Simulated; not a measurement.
A run. Input:

Input:
```yaml
crystal:
  lattice:
    - [3.3230141352, 0.0, 0.0]
    - [0.0, 3.3230141352, 0.0]
    - [0.0, 0.0, 3.3230141352]
  atoms:
    - { symbol: Zr, position: [0.5, 0.5, 0.5] }
    - { symbol: Zn, position: [0.0, 0.0, 0.0] }
kpoints:
  mp_grid: { grid: [12, 12, 12] }
  band_path:
    path:
      - [[0.0, 0.0, 0.0], [0.0, 0.5, 0.0], [0.5, 0.5, 0.0], [0.0, 0.0, 0.0], [0.5, 0.5, 0.5], [0.0, 0.5, 0.0]]  # Γ-X-M-Γ-R-X
      - [[0.5, 0.5, 0.5], [0.5, 0.5, 0.0]]  # R-M
    npoints: 18
hamiltonian:
  xc: r2scan
  pseudopotentials: { kind: paw }
scf:
  n_extra_bands: 8
  convergence: { dr2_threshold: 0.0000000001 }
  occupations: { method: gaussian, width: 0.1 }
checkpoint: { write: metal.run }
output:
  forces: true
  stress: true
  eigenvalues: true
  cutoff_correction: 700 eV
  dos:
    e_range: [-15.0, 12.0]
    de: 0.05
    nscf_kmesh: { grid: [19, 19, 19] }
    projected: { site_lists: { cell: [Zn, Zr] } }
```

Output (shortened):

```
Pseudopotential: Zr, paw, valence charge 12
Pseudopotential: Zn, paw, valence charge 12
Functional definition: r2SCAN
Crystal: 2 atoms, lattice volume = 36.694 Å³
Basis set: ecut = 500 eV, 925 PW (Γ), exchange–correlation on 100×100×100 points (64 copies of the dense FFT grid, shifted against one another)
Bands: 20, of which v1, the nominal top of the filled ones, is band 12 counted from 1 (11 counted from 0)
Symmetry: 48 space group operations
Space group: Pm-3m (ITA 221), of the structure as read, at distance tolerance 3.3e-5 Å
k-points: 84 of 1728
SCF iter   1: F=—  HF=-7521.349681 eV  |F-HF|=—  |Δ(HF+E_count)|=         —  Δρ=1.74e-2  dr2=9.26e-2  dr2_τ=7.02e-3  ethr=1.77e-3  ⟨swp⟩=5.0  Hψ=8274  notcnv=0  defer=19
preconditioner: auto → none
SCF iter   2: F=—  HF=-7521.367626 eV  |F-HF|=—  |Δ(HF+E_count)|=   1.79e-2  Δρ=1.09e-2  dr2=3.59e-2  dr2_τ=2.80e-3  ethr=3.86e-4  ⟨swp⟩=2.0  Hψ=3494  notcnv=0  defer=199
SCF iter   3: F=—  HF=-7521.352390 eV  |F-HF|=—  |Δ(HF+E_count)|=   1.52e-2  Δρ=3.20e-3  dr2=1.44e-3  dr2_τ=1.30e-4  ethr=1.50e-4  ⟨swp⟩=2.0  Hψ=3387  notcnv=0  defer=197
SCF iter   4: F=—  HF=-7521.352907 eV  |F-HF|=—  |Δ(HF+E_count)|=   5.16e-4  Δρ=6.89e-4  dr2=6.60e-5  dr2_τ=1.28e-5  ethr=6.00e-6  ⟨swp⟩=2.2  Hψ=2432  notcnv=0  defer=196
SCF iter   5: F=—  HF=-7521.352956 eV  |F-HF|=—  |Δ(HF+E_count)|=   4.97e-5  Δρ=8.25e-5  dr2=2.55e-6  dr2_τ=1.73e-7  ethr=2.75e-7  ⟨swp⟩=2.1  Hψ=2425  notcnv=0  defer=196
SCF iter   6: F=—  HF=-7521.352957 eV  |F-HF|=—  |Δ(HF+E_count)|=   2.85e-7  Δρ=5.96e-5  dr2=1.47e-6  dr2_τ=4.79e-8  ethr=1.06e-8  ⟨swp⟩=2.0  Hψ=2399  notcnv=0  defer=196
SCF iter   7: F=—  HF=-7521.352957 eV  |F-HF|=—  |Δ(HF+E_count)|=   8.39e-8  Δρ=2.30e-5  dr2=2.01e-7  dr2_τ=1.01e-9  ethr=6.12e-9  ⟨swp⟩=1.8  Hψ=1834  notcnv=0  defer=196
SCF iter   8: F=—  HF=-7521.352957 eV  |F-HF|=—  |Δ(HF+E_count)|=   2.84e-8  Δρ=4.30e-6  dr2=8.06e-9  dr2_τ=5.98e-11  ethr=8.37e-10  ⟨swp⟩=2.4  Hψ=2156  notcnv=0  defer=196
SCF iter   9: F=-7521.352957 eV  HF=-7521.352957 eV  |F-HF|=2.91e-11  |Δ(HF+E_count)|=  9.98e-10  Δρ=3.97e-7  dr2=5.68e-11  dr2_τ=1.28e-12  ethr=1.00e-12  ⟨swp⟩=7.6  Hψ=8267  notcnv=0
SCF 1 converged in 9 iterations: F = -7521.352957 eV  dr2 = 5.68e-11
NSCF: frozen V_eff on 110 k-points
NSCF: frozen V_eff on 220 k-points
SCF converged after 9 iterations
Free energy (F): -7521.352957 eV
Harris-Foulkes:  -7521.352957 eV  (|F-HF|=2.91e-11)
Internal energy: -7521.352229 eV  (E = F + TS)
E sigma→0 (E₀):  -7521.352593 eV
Entropy (-TS):   -0.000728 eV (-0.364 meV/atom)
Estimated correction to a cutoff of 700 eV: -0.003028 eV
Fermi energy:    13.345030 eV
--- Per-component energies (eV) ---
  E_band       = -38.249714
  E_kinetic    = 463.033143
  E_local      = -2155.787650  (includes V_loc(G=0)·N_el)
  E_nonlocal   = 690.230727
  E_hartree    = 847.575182
  E_xc         = -281.056621
  E_vxc        = -267.020258  (∫ρ·V_xc dr)
  E_paw        = -4814.130925  (= ΣΔE_a)
  E_vpaw       = -479.649183  (= ΣTr[D̂ρ^β])
  E_aug_tail   = -0.000054  (compensation charges beyond the density's cutoff)
  E_vtau       = 15.793389  (kinetic-family band-sum trace: ∫τ·v_τ [+ j·A + Jᵃ·Aᵃ] dr)
  E_ewald      = -2270.868671
  E_core_change = -0.347360  (= ΣΔE_core)
  E_smearing   = -0.000728  (= −TS)
  E_closure    = 0.000000  (closes the sum)
  Σ components = -7521.352957   (vs F -7521.352957, Δ=0.00e0)
  [band-id]    e_kinetic+e_local+e_nonlocal+2·e_hartree+e_vxc+e_vpaw+e_augmentation_tail+e_vtau = -38.249522   (vs E_band -38.249714, Δ=1.92e-4)
--- Forces (eV/Å), atoms counted from 1 ---
  atom   1  Zr     0.00000000     0.00000000     0.00000000
  atom   2  Zn     0.00000000     0.00000000     0.00000000
  max |Σ_I F_I| component: 0.0 eV/Å
--- Stress (GPa, compression-positive) ---
       -0.000262       0.000000       0.000000
        0.000000      -0.000262       0.000000
        0.000000       0.000000      -0.000262
  P = ⅓ Tr σ = -0.0003 GPa (-0.003 kbar)
--- Band table (eV; the first three rows and the last of 84) ---
  k-point 0: bands = ["-37.2852", "-14.4351", "-14.4351", "-14.4351", "4.9586", "5.7119", "5.7119", "6.1172", "6.1172", "6.1172", "12.3573", "12.3573", "17.1347", "17.1347", "17.1347", "19.1277", "19.1277", "19.1277", "25.6624", "27.1046"]
  k-point 1: bands = ["-37.2829", "-14.4648", "-14.4327", "-14.4327", "5.0834", "5.7220", "5.7356", "6.1137", "6.1137", "6.1199", "12.3709", "12.3758", "16.6836", "16.6836", "17.1389", "18.6970", "19.6722", "19.6722", "26.0055", "26.3648"]
  k-point 2: bands = ["-37.2766", "-14.5448", "-14.4261", "-14.4261", "5.4416", "5.7498", "5.8078", "6.1042", "6.1042", "6.1272", "12.3151", "12.4283", "15.9116", "15.9116", "17.1502", "17.9164", "20.7308", "20.7308", "25.1343", "26.2557"]
  k-point 83: bands = ["-37.1845", "-14.7442", "-14.7442", "-14.7442", "5.9488", "5.9488", "5.9488", "6.3182", "6.3182", "10.4642", "10.4642", "10.4642", "13.9065", "18.5272", "18.5272", "19.3913", "19.3913", "19.3913", "23.8718", "23.8718"]
```

Cost: about 26 core-seconds (a rough figure) on shared cores.

The first step of the workflow began from a Materials Project structure, measured or hypothetical; the Crystallography Open Database files this formula in space group No. 221, but the cells were not matched. Whether it is the stable phase at ambient conditions was not checked. The r²SCAN relaxation kept the symmetry of its start; whether a distortion lowers the energy is not shown. No spin polarisation was allowed. Spin–orbit coupling is left out wherever it is not named.

Potentials: the later of the program's two PAW sets.

The program is a plane-wave DFT code.
